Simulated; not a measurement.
Ba (bcc, W type), conventional cell a = 5.021 Å, b = 5.021 Å, c = 5.021 Å, α = 90.00°, β = 90.00°, γ = 90.00°. The calculation uses the primitive cell of 1 atom, to which meshes and values per cell refer.

E(V) scan at fixed shape, V₀ the volume above. Symmetry pins the atoms to their sites.

Level of theory: PBE (plane waves to 420 eV, PAW, scalar-relativistic). k mesh 13×13×13 (Γ-centred), Fermi-Dirac smearing 0.05 eV. Energies are smeared free energies. Ba was relaxed with its symmetry unable to fall. The relaxation of Ba began in Cmcm and ended in this group. The zero of ΔE is the relaxed starting cell. The last digit holds for this mesh only.

```tsv
V (Å³/atom)	ΔE (meV/atom)
56.968	19.9
58.551	10.8
60.133	4.6
61.716	1.1
63.298	0.0
64.881	1.1
66.463	4.1
68.046	8.9
69.628	15.3
```

What is the fitted pressure derivative B₀′?

2.9.

What bulk modulus B₀ follows from a third-order Birch-Murnaghan fit?

8.8 GPa.

(Under strain, the slope of the energy per volume gives the stress and its curvature an elastic modulus.)
